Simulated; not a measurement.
This cell of HgS (cinnabar type, space group P3_221) is off equilibrium:

```yaml
crystal:
  lattice:
    - [4.46492, 0.00000, 0.00000]
    - [-2.23246, 3.86673, 0.00000]
    - [0.00000, 0.00000, 9.75823]
  atoms:
    - { symbol: Hg, position: [0.76921, 0.00000, 0.66667] }
    - { symbol: Hg, position: [0.00000, 0.76921, 0.33333] }
    - { symbol: Hg, position: [0.23079, 0.23079, 0.00000] }
    - { symbol: S, position: [0.38081, 0.00000, 0.16667] }
    - { symbol: S, position: [0.00000, 0.44688, 0.83333] }
    - { symbol: S, position: [0.55312, 0.55312, 0.50000] }
```

All values below come from PBE (plane waves to 420 eV, PAW, scalar-relativistic). k mesh 7×7×3 (Γ-centred), Fermi-Dirac smearing 0.05 eV. The energy includes the smearing's −TS. Stress and pressure are positive under compression. HgS was relaxed with its symmetry unable to fall. Spin-orbit coupling is left out, though Hg is heavy. The relaxed volume of HgS is well above the measured one; the method has no dispersion term.

Problem. What forces act on the atoms (eV/Å, Cartesian)?

Solution. 
| atom | Fx | Fy | Fz |
|---|---|---|---|
| Hg1 | 0.014 | 0.000 | 0.000 |
| Hg2 | -1.624 | -0.775 | 1.554 |
| Hg3 | -1.624 | 0.775 | -1.554 |
| S4 | 3.143 | 0.000 | 0.000 |
| S5 | 0.045 | 0.037 | -0.038 |
| S6 | 0.045 | -0.037 | 0.038 |

Problem. What is the stress tensor (GPa)?

Solution. 
```
    3.2      0.0      0.0
    0.0      1.8     -2.6
    0.0     -2.6      5.2
```
The pressure, a third of the trace, is 3.4 GPa.

Problem. In it atom 4 sits (-0.295, 0.000, 0.000) Å away from its relaxed site. What is its energy relative to the relaxed cell?

Solution. 437 meV/cell.

(For displaced atoms, the force is minus the slope of the energy, and its curvature is a force constant, which sets phonon frequencies.)
